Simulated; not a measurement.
Unnamed-code input:

Unnamed-code input:
```yaml
crystal:
  lattice:
    - [3.1222182123, 0.0, 0.0]
    - [-1.5611091061, 2.703920288, 0.0]
    - [0.0, 0.0, 12.0778565845]
  atoms:
    - { symbol: Mo, position: [0.3333333333, 0.6666666667, 0.25] }
    - { symbol: Mo, position: [0.6666666667, 0.3333333333, 0.75] }
    - { symbol: S, position: [0.3333333333, 0.6666666667, 0.6213219787] }
    - { symbol: S, position: [0.6666666667, 0.3333333333, 0.1213219787] }
    - { symbol: S, position: [0.6666666667, 0.3333333333, 0.3786780213] }
    - { symbol: S, position: [0.3333333333, 0.6666666667, 0.8786780213] }
kpoints:
  mp_grid: { grid: [10, 10, 3] }
  band_path:
    path:
      - [[0.0, 0.0, 0.0], [0.5, 0.0, 0.0], [0.3333333333, 0.3333333333, 0.0], [0.0, 0.0, 0.0], [0.0, 0.0, 0.5], [0.5, 0.0, 0.5], [0.3333333333, 0.3333333333, 0.5], [0.0, 0.0, 0.5]]  # Γ-M-K-Γ-A-L-H-A
      - [[0.5, 0.0, 0.5], [0.5, 0.0, 0.0]]  # L-M
      - [[0.3333333333, 0.3333333333, 0.5], [0.3333333333, 0.3333333333, 0.0]]  # H-K
      - [VBM, CBM]
    npoints: 12
basis: { xc_grid: 2 }
hamiltonian:
  xc: lda
  pseudopotentials: { kind: paw }
scf:
  n_extra_bands: 12
  convergence: { dr2_threshold: 0.0000000001 }
  occupations: { method: fixed }
checkpoint: { write: static.run }
output:
  forces: true
  stress: true
  eigenvalues: true
  cutoff_correction: 700 eV
  dos:
    e_range: [-15.0, 12.0]
    de: 0.05
    nscf_kmesh: { grid: [15, 15, 4] }
    projected: { site_lists: { cell: [Mo, S] } }
```

Output (shortened):

```
Pseudopotentials: kind: paw
Pseudopotential: Mo, paw, valence charge 14
Pseudopotential: S, paw, valence charge 6
Functional definition: SPW92
Crystal: 6 atoms, lattice volume = 101.964 Å³
Basis set: ecut = 420 eV, 1997 PW (Γ), exchange–correlation on 48×48×162 points (8 copies of the dense FFT grid, shifted against one another)
Bands: 38, of which v1, the nominal top of the filled ones, is band 26 counted from 1 (25 counted from 0)
Symmetry: 24 space group operations
Space group: P63/mmc (ITA 194), of the structure as read, at distance tolerance 4.7e-5 Å
k-points: 28 of 300
PAW frozen core: Mo, regenerated for the run's functional, and the local potential with it
PAW frozen core: S, regenerated for the run's functional, and the local potential with it
Initial wavefunctions: pseudopotential atomic-orbital guess
Eigensolver: davidson
Functional: x = slater, c = lda
SCF iter   1: F=—  HF=-13169.777680 eV  |F-HF|=—  |Δ(HF+E_count)|=         —  Δρ=7.71e-3  dr2=2.61e-2  ethr=1.77e-3  ⟨swp⟩=4.9  Hψ=3821  notcnv=0  defer=256
all-band conjugate gradients solve this SCF's bands
preconditioner: auto → Resta (q_TF=auto, 2.439 Å⁻¹)
SCF iter   2: F=—  HF=-13169.778917 eV  |F-HF|=—  |Δ(HF+E_count)|=   1.24e-3  Δρ=4.26e-3  dr2=6.46e-3  ethr=5.03e-5  ⟨swp⟩=2.5  Hψ=1827  notcnv=0  defer=280
SCF iter   3: F=—  HF=-13169.779292 eV  |F-HF|=—  |Δ(HF+E_count)|=   3.74e-4  Δρ=1.80e-3  dr2=2.05e-3  ethr=1.24e-5  ⟨swp⟩=2.0  Hψ=1012  notcnv=0  defer=280
SCF iter   4: F=—  HF=-13169.779212 eV  |F-HF|=—  |Δ(HF+E_count)|=   7.99e-5  Δρ=2.08e-4  dr2=1.30e-4  ethr=3.95e-6  ⟨swp⟩=2.8  Hψ=1426  notcnv=0  defer=280
SCF iter   5: F=—  HF=-13169.779203 eV  |F-HF|=—  |Δ(HF+E_count)|=   8.79e-6  Δρ=6.60e-5  dr2=7.28e-6  ethr=2.50e-7  ⟨swp⟩=2.0  Hψ=1335  notcnv=0  defer=114
SCF iter   6: F=—  HF=-13169.779202 eV  |F-HF|=—  |Δ(HF+E_count)|=   6.98e-7  Δρ=2.69e-5  dr2=1.35e-6  ethr=1.40e-8  ⟨swp⟩=2.3  Hψ=1432  notcnv=0  defer=112
SCF iter   7: F=—  HF=-13169.779207 eV  |F-HF|=—  |Δ(HF+E_count)|=   4.94e-6  Δρ=3.19e-6  dr2=2.08e-8  ethr=2.60e-9  ⟨swp⟩=2.0  Hψ=1317  notcnv=0  defer=112
SCF iter   8: F=—  HF=-13169.779207 eV  |F-HF|=—  |Δ(HF+E_count)|=   1.06e-9  Δρ=6.69e-7  dr2=5.80e-10  ethr=3.99e-11  ⟨swp⟩=2.0  Hψ=1422  notcnv=0  defer=112
SCF iter   9: F=-13169.779207 eV  HF=-13169.779207 eV  |F-HF|=4.55e-11  |Δ(HF+E_count)|=  2.31e-10  Δρ=1.85e-7  dr2=6.73e-11  ethr=1.00e-12  ⟨swp⟩=12.1  Hψ=5223  notcnv=0
SCF 1 converged in 9 iterations: F = -13169.779207 eV  dr2 = 6.73e-11
NSCF: frozen V_eff on 28 k-points
NSCF: frozen V_eff on 28 k-points
NSCF: frozen V_eff on 25 k-points
NSCF: frozen V_eff on 12 k-points
NSCF: frozen V_eff on 12 k-points
NSCF: frozen V_eff on 9 k-points
NSCF: frozen V_eff on 16 k-points
NSCF: frozen V_eff on 7 k-points
NSCF: frozen V_eff on 5 k-points
NSCF: frozen V_eff on 13 k-points
NSCF: frozen V_eff on 4 k-points
NSCF: frozen V_eff on 124 k-points
NSCF: frozen V_eff on 81 k-points
SCF converged after 9 iterations
Free energy (F): -13169.779207 eV
Harris-Foulkes:  -13169.779207 eV  (|F-HF|=4.55e-11)
Internal energy: -13169.779207 eV  (E = F + TS)
E sigma→0 (E₀):  -13169.779207 eV
Estimated correction to a cutoff of 700 eV: -0.003834 eV
Fermi energy:    11.544739 eV
--- Per-component energies (eV) ---
  E_band       = -283.948445
  E_kinetic    = 1319.584708
  E_local      = -3800.202680  (includes V_loc(G=0)·N_el)
  E_nonlocal   = 412.827203
  E_hartree    = 1456.925630
  E_xc         = -753.985951
  E_vxc        = -813.604178  (∫ρ·V_xc dr)
  E_paw        = -8453.776996  (= ΣΔE_a)
  E_vpaw       = -316.405257  (= ΣTr[D̂ρ^β])
  E_aug_tail   = 0.000047  (compensation charges beyond the density's cutoff)
  E_ewald      = -3352.709590
  E_core_change = 1.558423  (= ΣΔE_core)
  E_smearing   =  0.000000  (= −TS)
  E_closure    = 0.000000  (closes the sum)
  Σ components = -13169.779207   (vs F -13169.779207, Δ=0.00e0)
  [band-id]    e_kinetic+e_local+e_nonlocal+2·e_hartree+e_vxc+e_vpaw+e_augmentation_tail = -283.948898   (vs E_band -283.948445, Δ=-4.53e-4)
--- Forces (eV/Å), atoms counted from 1 ---
  atom   1  Mo     0.00000000     0.00000000     0.00000000
  atom   2  Mo     0.00000000     0.00000000     0.00000000
  atom   3  S      0.00000000     0.00000000    -0.00024538
  atom   4  S      0.00000000     0.00000000    -0.00024538
  atom   5  S      0.00000000     0.00000000     0.00024538
  atom   6  S      0.00000000     0.00000000     0.00024538
  max |Σ_I F_I| component: 1.27e-17 eV/Å
--- Stress (GPa, compression-positive) ---
       -0.000018       0.000000       0.000000
        0.000000      -0.000018       0.000000
        0.000000       0.000000      -0.002882
  P = ⅓ Tr σ = -0.0010 GPa (-0.010 kbar)
  The stress holds the Pulay correction. Without it, at fixed plane waves, as pw.x and ABINIT print it: P = -0.0149 GPa
  The stress includes an estimate of the error left by incomplete SCF convergence (largest component 0.0001 GPa).
--- Band table (eV; the first three rows and the last of 28) ---
  k-point 0: bands = ["-49.8530", "-49.8530", "-24.1092", "-24.1090", "-23.8194", "-23.8194", "-23.8194", "-23.8194", "-3.6989", "-3.3602", "-2.4291", "-1.8645", "4.2889", "5.5027", "7.7181", "8.1191", "8.1191", "8.1338", "8.1338", "9.2762", "9.2762", "9.3325", "9.3325", "10.1416", "10.3992", "11.5447", "13.6778", "13.6778", "13.7090", "13.7090", "13.8629", "13.8629", "14.0816", "14.0816", "17.1373", "17.2085", "19.5494", "20.1649"]
  k-point 1: bands = ["-49.8530", "-49.8530", "-24.1092", "-24.1091", "-23.8194", "-23.8194", "-23.8194", "-23.8194", "-3.6339", "-3.4716", "-2.2646", "-1.9896", "4.5273", "5.1035", "8.1227", "8.1227", "8.1300", "8.1300", "8.2613", "9.2765", "9.2902", "9.2902", "9.3184", "9.3184", "11.0130", "11.4197", "13.6785", "13.6785", "13.6904", "13.6904", "13.9278", "13.9278", "14.0334", "14.0334", "17.1566", "17.1921", "19.6881", "19.9931"]
  k-point 2: bands = ["-49.8483", "-49.8483", "-24.1001", "-24.1000", "-23.8649", "-23.8649", "-23.8296", "-23.8296", "-3.5363", "-3.1999", "-2.3514", "-1.8109", "4.4702", "5.6772", "7.4369", "7.7747", "7.8046", "8.2828", "8.3071", "8.7284", "9.0251", "9.0896", "9.4210", "10.1706", "10.5602", "11.2219", "13.5060", "13.5561", "13.5779", "13.6646", "13.7353", "13.9152", "13.9210", "14.0090", "17.8540", "17.9173", "20.1221", "20.1349"]
  k-point 27: bands = ["-49.7984", "-49.7984", "-24.1866", "-24.1866", "-24.0846", "-24.0846", "-24.0035", "-24.0035", "-1.2094", "-1.2000", "-1.1412", "-1.1335", "5.1061", "5.1995", "5.6314", "5.7246", "6.7294", "6.7759", "7.0027", "7.0699", "7.7670", "7.9489", "8.5959", "8.8331", "10.5674", "10.6703", "12.7299", "12.7791", "13.4625", "14.0043", "14.3416", "14.4146", "15.7082", "15.9286", "17.8022", "18.2906", "18.8647", "19.1945"]
  band table: 38 of 38 bands, residual norms ≤ 1.0e-3 eV
```

Cost: roughly 40 core-seconds on shared cores.

Space group P6_3/mmc. Symmetry was held in the LDA relaxation; phonons on a q-mesh show no instability. The run is not spin-polarised. A crystal of weakly bound layers computed without a dispersion correction: the cell and the soft elastic constants depend strongly on that. Spin–orbit coupling is left out wherever it is not named.

Potentials: the later of the program's two PAW sets.

The unnamed code is a plane-wave DFT program.
